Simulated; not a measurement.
FeS$_{2}$ (marcasite type, space group Pnnm)

```
CELL_PARAMETERS angstrom
      4.36746     0.00000     0.00000
      0.00000     5.33315     0.00000
      0.00000     0.00000     3.34448
ATOMIC_POSITIONS crystal
  Fe 0.50000 0.50000 0.50000
  Fe 0.00000 0.00000 0.00000
  S  0.70718 0.87440 0.50000
  S  0.20718 0.62560 0.00000
  S  0.79282 0.37440 0.00000
  S  0.29282 0.12560 0.50000
```

In this cell atom 4 (S, nearest neighbour Fe at 2.192 Å; its periodic images, 3.3 Å or more away, move with it) is moved by s towards the nearest neighbour, unit vector (-0.413, 0.911, 0.000); all other atoms and the cell stay fixed.

All values below come from PBEsol (plane waves to 420 eV, PAW, scalar-relativistic). k mesh 6×5×8 (Γ-centred), Fermi-Dirac smearing 0.05 eV. Energies are smeared free energies. Stress and pressure are positive under compression. Left out: 1 of 11 points, with atoms too close for the PAW data. F∥ is the force on the atom along that direction. F⊥ is the part of the force across the line. FeS2 is run without spin polarisation. FeS2 was relaxed with its symmetry unable to fall. Relaxed FeS2 has the space group of a phase filed in the COD or a table of measured cells, and wasn't matched to it further. The PAW data are the program's earlier set. ΔE is measured from the undisplaced structure.

```tsv
s (Å)	ΔE (meV/cell)	P (GPa)	|F⊥| (eV/Å)	F∥ (eV/Å)
-0.440	1515	7.6	1.337	6.473
-0.352	991	5.2	0.900	5.404
-0.264	569	3.2	0.548	4.180
-0.176	258	1.6	0.288	2.866
-0.088	66	0.5	0.112	1.482
0.000	0	0.0	0.001	0.001
0.088	71	0.2	0.065	-1.663
0.176	302	1.4	0.110	-3.652
0.264	729	3.6	0.153	-6.165
0.352	1410	7.0	0.206	-9.460
```

Derived quantities:

```
Quantity                                                                                                                                               Result
--------------------------------------------------------  ---------------------------------------------------------------------------------------------------
Energy at s = 0.352 Å                                                                                                                           1410 meV/cell
Force along the line at s = -0.440 Å                                                                                                                6.47 eV/Å
Symmetry of the curve                                                                                     not even: the positive side lies higher at ±0.352 Å
Shape of the curve                                                                             a single well with its minimum at or next to zero displacement
Force constant k = d²E/ds² at s = 0 (finite differences)                                                                                           17.7 eV/Å²
Harmonic estimate at the end of the scan                  ½ks² = 1094 meV/cell against the computed 1410 meV/cell, so the well is stiffer than harmonic there
```

The 11 points together took around 2.7 core-minutes (rough).

(A displaced cell: forces are minus the slopes of the energy, force constants its curvatures, and phonons follow from these.)
